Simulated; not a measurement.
# Zr3Ag: what symmetry allows forces and stress to be

```
Zr Ag
1.0
     4.67732   -0.08424    0.03904
    -0.08424    4.67732    0.03904
     0.03408    0.03408    4.32234
Zr Ag
3 1
Direct
  0.55587 0.44413 0.00000
  0.96241 0.51361 0.54056
  0.48639 0.03759 0.45944
  0.99534 0.00466 0.00000
```

The calculation used DFT PBEsol, scalar-relativistic, plane waves, PAW.

Settings: cutoff 420 eV, Γ-centred mesh 8×8×8 on the computed 4-atom cell, Gaussian smearing of 0.10 eV; no spin polarisation.

This distorted cell has space group C2, with 2 operations.

Task: Without a calculation: in which directions can each atom feel a force?

Result: A force must be left unchanged by every operation that keeps its atom in place, so it lies in the space that those operations leave fixed. Atoms that the group maps onto each other feel forces of one size.
```tsv
atom	site symmetry	operations at the site	equivalent to atom	allowed force (Cartesian)
Zr1	2	2	1	along (-0.71, 0.71, 0.00)
Zr2	1	1	2	any direction
Zr3	1	1	2	any direction
Ag4	2	2	4	along (-0.71, 0.71, 0.00)
```

That leaves 5 independent force components of 12, tied by 1 condition that the forces sum to zero, so 4 remain. A relaxation in this cell that keeps the symmetry moves the atoms in these directions alone.

Task: And the stress tensor?

Result: It must be invariant under the point group, which leaves 4 independent components: xx = yy, yz = xz.

Task: Do the computed values obey this?

Result: Yes. Forces (eV/Å):
```
Zr1 -1.380  1.380  0.000
Zr2  1.539  0.302 -0.842
Zr3 -0.302 -1.539  0.842
Ag4  0.142 -0.142  0.000
```

Stress (GPa, compression positive, xx yy zz yz xz xy): -9.28 -9.28 -6.24 -1.61 -1.61 1.18. The program imposes the same operations on density, forces and stress, so this confirms the analysis and is no independent test of the calculation.

The PBEsol single point behind this (4 atoms in its input) took 20 s of wall time on one thread (processor not recorded). The program was a development build.
